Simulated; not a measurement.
# Run, ThSi2Pd2

The input, for the program (plane waves, PAW):

```yaml
crystal:
  lattice:
    - [0.0, 4.200388, 0.0]
    - [4.200388, 0.0, 0.0]
    - [2.100194, 2.100194, -4.829296]
  atoms:
    - { symbol: Si, position: [0.375, 0.375, 0.25] }
    - { symbol: Si, position: [0.625, 0.625, 0.75] }
    - { symbol: Pd, position: [0.75, 0.25, 0.5], spin: 1, spin_axis: [0.37043, 0.37043, -0.8518] }
    - { symbol: Pd, position: [0.25, 0.75, 0.5], spin: 1, spin_axis: [0.37043, 0.37043, -0.8518] }
    - { symbol: Th, position: [0.0, 0.0, 0.0] }
  symmetry: { tolerance: 0.0003 }
kpoints:
  mp_grid: { grid: [7, 7, 5], shift: [0, 0, 0] }
  band_path:
    path:
      - [0.0, 0.0, 0.0]
      - [0.5, 0.5, 0.5]
      - [0.5, 0.5, 0.25]
      - [0.0, 0.5, 0.0]
      - [0.0, 0.0, 0.0]
      - [0.0, 0.0, -0.5]
      - [0.0, 0.40543701, -0.29728149]
    npoints: 8
magnetization:
  noncollinear: true
  spin_orbit: true
scf:
  occupations: { method: gaussian, width: 0.0245 }
  lower_state_search: "off"
  max_iter: 200
hamiltonian:
  pseudopotentials: { kind: paw_fr }
  xc: lda
basis:
  ecutwfc: 420
  fft_grid_basis: typed
output:
  forces: true
  stress: true
  eigenvalues: true
  bader: true
  populations: true
  elf: true
  write_potential: true
  volumetric_format: npy
  dos:
    e_range: [-12, 8]
    de: 0.05
    projected: { site_lists: { Pd: [Pd], Si: [Si], Th: [Th] } }
    method: { smearing: { sigma: 0.1, scheme: gaussian } }
checkpoint:
  read: saved_state
```

The run starts from an earlier solution of this cell. The state carries no moments; the state need not be the lowest.

Parts of the output:

```
Warning: output.stress: scf.convergence.dr2_threshold = 1e-7 eV (the SCF's general default) is looser than the 5e-10 eV advised for a printed stress (1e-10 eV for each atom of the cell: 5).
Pseudopotentials: kind: paw_fr
Pseudopotential: Si, paw_fr, valence charge 4, recommended cutoff 420 eV (normal), Si.paw#standard-fr
Pseudopotential: Pd, paw_fr, valence charge 18, recommended cutoff 420 eV (normal), Pd.paw#standard-fr
Pseudopotential: Th, paw_fr, valence charge 12, recommended cutoff 420 eV (normal), Th.paw#standard-fr
Functional definition: SPW92
  exchange = slater_x
  correlation = pw_c
Crystal: 5 atoms, lattice volume = 85.205 Å³
Basis set: ecut = 420 eV, 1661 PW (Γ)
Bands: 68, of which v1, the nominal top of the filled ones, is band 56 counted from 1 (55 counted from 0)
Symmetry: 2 space group operations + 2 with time reversal
Magnetic group: BNS 12.62 (UNI 69), of the structure as read, at distance tolerance 1.3e-3 Å
k-points: 72 of 245 (time reversal used)
Initial density: read from a saved state, or passed on in memory by an earlier SCF of this step, an earlier step, the calling program or the single point that the run made first
Starting moments: Σ|m| = 2 μB on 2 of 5 sites; this step starts from the density that it was given
Functional: x = slater, c = lda
SCF iter   1: F=—  Δρ=5.20e-3  dr2=1.17e-2  dr2_m=2.01e-4  |M|=2.44e-4 ∫|m|=3.64e-4 μB
SCF iter   2: F=—  Δρ=3.03e-3  dr2=2.02e-3  dr2_m=9.86e-5  |M|=1.83e-4 ∫|m|=2.63e-4 μB
SCF iter   3: F=—  Δρ=1.60e-3  dr2=5.19e-4  dr2_m=4.84e-5  |M|=1.37e-4 ∫|m|=1.93e-4 μB
SCF iter   4: F=—  Δρ=2.97e-4  dr2=2.23e-5  dr2_m=2.37e-5  |M|=1.03e-4 ∫|m|=1.43e-4 μB
SCF iter   5: F=—  Δρ=2.08e-4  dr2=1.14e-5  dr2_m=1.16e-5  |M|=7.80e-5 ∫|m|=1.06e-4 μB
SCF iter   6: F=—  Δρ=1.46e-4  dr2=2.09e-7  dr2_m=5.72e-6  |M|=5.88e-5 ∫|m|=7.86e-5 μB
SCF iter   7: F=—  Δρ=1.02e-4  dr2=1.11e-7  dr2_m=2.81e-6  |M|=4.43e-5 ∫|m|=5.84e-5 μB
SCF iter   8: F=-27857.7260 eV  Δρ=2.12e-6  dr2=4.80e-9  dr2_m=3.98e-11  |M|=5.12e-6 ∫|m|=6.00e-6 μB
Magnetization: |M| = 0.0000 μB,  M = (+0.0000, +0.0000,  0.0000) μB
Absolute magnetization: 0.0000 μB (∫|m|, with the PAW one-centre terms)
  site 0: m = (+0.0000, +0.0000,  0.0000) μB, |m| = 0.0000 μB  (R = 1.00 Å)
  site 1: m = (+0.0000, +0.0000,  0.0000) μB, |m| = 0.0000 μB  (R = 1.00 Å)
  site 2: m = (+0.0000, +0.0000,  0.0000) μB, |m| = 0.0000 μB  (R = 1.00 Å)
  site 3: m = (+0.0000, +0.0000,  0.0000) μB, |m| = 0.0000 μB  (R = 1.00 Å)
  site 4: m = (+0.0000, +0.0000,  0.0000) μB, |m| = 0.0000 μB  (R = 1.32 Å)
Free energy (F): -27857.7260 eV
Harris-Foulkes:  -27857.7260 eV  (|F-HF|=2.23e-9)
Internal energy: -27857.7253 eV  (E = F + TS)
E sigma→0 (E₀):  -27857.7256 eV
Entropy (-TS):   -0.0007 eV (-0.136 meV/atom)
Fermi energy:    16.5076 eV
--- Per-component energies (eV) ---
  E_band       = -350.2081
  E_kinetic    = 1347.2170
  E_local      = -5687.8064  (includes V_loc(G=0)·N_el)
  E_nonlocal   = 650.0836
  E_hartree    = 2381.6563
  E_xc         = -840.4186
  E_vxc        = -706.4409  (∫ρ·V_xc dr)
  E_paw        = -19974.7008  (= ΣΔE_a)
  E_vpaw       = -716.5757  (= ΣTr[D̂ρ^β])
  E_aug_tail   = 0.0004  (compensation charges beyond the density's cutoff)
  E_ewald      = -5735.5293
  E_core_change = 1.7726  (= ΣΔE_core)
  E_smearing   = -0.0007  (= −TS)
--- Forces (eV/Å), atoms counted from 1 ---
  atom   1  Si     0.0028     0.0028     0.7449
  atom   2  Si    -0.0028    -0.0028    -0.7449
  atom   3  Pd     0.0080    -0.0080     0.0000
  atom   4  Pd    -0.0080     0.0080     0.0000
  atom   5  Th     0.0000     0.0000     0.0000
--- Stress (GPa, compression-positive) ---
        1.6895      -0.0535       0.0461
       -0.0535       1.6895       0.0461
        0.0461       0.0461       2.1798
  P = ⅓ Tr σ = 1.8530 GPa (18.530 kbar)
--- Löwdin populations: 5 sites ---
  site symbol       q [e]
     0     Si      4.5059
     1     Si      4.5059
     2     Pd     17.2030
     3     Pd     17.2030
     4     Th     12.1211
  spilling = 0.0082 (of n_electrons = 56.0000)
```

Origin: a known structure type with other elements, at an estimated volume, so it need not be a known compound. Caveats: the SCF threshold is loose for a stress.

Timing: the run behind this (5 atoms in its input) needed 3.1 min (wall time) on 2 threads (processor not recorded). The program was a development build.
